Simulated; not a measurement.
With DFT-PBE+D3(BJ) with PAW potentials, Ca in the bcc (W type) structure (Im-3m) relaxes to a = 4.306 Å.

Electronic character: metallic (no gap).

The relaxed-ion elastic constants in GPa are C11 = 18.5, C12 = 17.7, C44 = 15.9.

This is a known high-temperature phase of the composition, computed here at zero pressure and temperature. Symmetry was held in the PBE+D3(BJ) relaxation; whether a distortion lowers the energy is not shown. The pairwise dispersion correction was not fitted to metals. As this level gives no gap, shear constants depend on the k-mesh and smearing (Fermi–Dirac, 0.1 eV here).

Potentials: the later of the program's two PAW sets.
